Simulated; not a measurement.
ZrO$_{2}$ (anatase)

```
CELL_PARAMETERS angstrom
     -1.99944     1.99944     5.32497
      1.99944    -1.99944     5.32497
      1.99944     1.99944    -5.32497
ATOMIC_POSITIONS crystal
  Zr 0.00000 0.00000 0.00000
  Zr 0.75000 0.25000 0.50000
  O  0.79861 0.79861 0.00000
  O  0.54861 0.04861 0.50000
  O  0.95139 0.45139 0.50000
  O  0.20139 0.20139 0.00000
```

The slice is a (001) plane (indices of the conventional cell) through the point (0.951, 0.451, 0.500) (fractional), spanned by u = [101] and v = [011] in vectors of this cell: u (4.00 Å) and v (4.00 Å, at 90° to u). It covers one period; positions are fractions (u, v).

Method: PBEsol (plane waves to 420 eV, PAW, scalar-relativistic). k mesh 12×12×12. Inside the PAW spheres the values are not all-electron values, and peaks at nuclei hang on which shells count as valence. This structure of ZrO2 comes from the Materials Project and wasn't matched to a measured cell, so whether it has been observed is unchecked; the measured ambient cells at hand have space group No. 14 or 29 or 137 or 225. ZrO2 is run without spin polarisation. ZrO2 was relaxed with its symmetry unable to fall.

Problem. Sketch the electron localisation function (ELF) on this plane as a map.

Solution. 
| v \ u | 0.00 | 0.12 | 0.25 | 0.38 | 0.50 | 0.62 | 0.75 | 0.88 |
|---|---|---|---|---|---|---|---|---|
| 0.94 | x | 0.81 | 0.62 | 0.08 | 0.01 | 0.08 | 0.62 | 0.81 |
| 0.84 | 0.82 | 0.76 | 0.38 | 0.03 | 0.02 | 0.03 | 0.38 | 0.76 |
| 0.75 | 0.23 | 0.17 | 0.07 | 0.05 | 0.13 | 0.05 | 0.07 | 0.17 |
| 0.66 | 0.58 | 0.36 | 0.05 | 0.19 | 0.44 | 0.19 | 0.05 | 0.36 |
| 0.56 | 0.80 | 0.79 | 0.10 | 0.34 | 0.62 | 0.34 | 0.10 | 0.79 |
| 0.47 | 0.79 | 0.82 | 0.12 | 0.36 | 0.64 | 0.36 | 0.12 | 0.82 |
| 0.38 | 0.73 | 0.58 | 0.06 | 0.25 | 0.53 | 0.25 | 0.06 | 0.58 |
| 0.28 | 0.20 | 0.12 | 0.05 | 0.08 | 0.23 | 0.08 | 0.05 | 0.12 |
| 0.19 | 0.73 | 0.62 | 0.24 | 0.03 | 0.04 | 0.03 | 0.24 | 0.62 |
| 0.09 | x | 0.82 | 0.58 | 0.06 | 0.01 | 0.06 | 0.58 | 0.82 |
| 0.00 | x | 0.79 | 0.65 | 0.09 | 0.01 | 0.09 | 0.65 | 0.79 |

Values: electron localisation function (ELF). Points within 0.4 Å of a nucleus are blanked (x), as the pseudised field means little there.
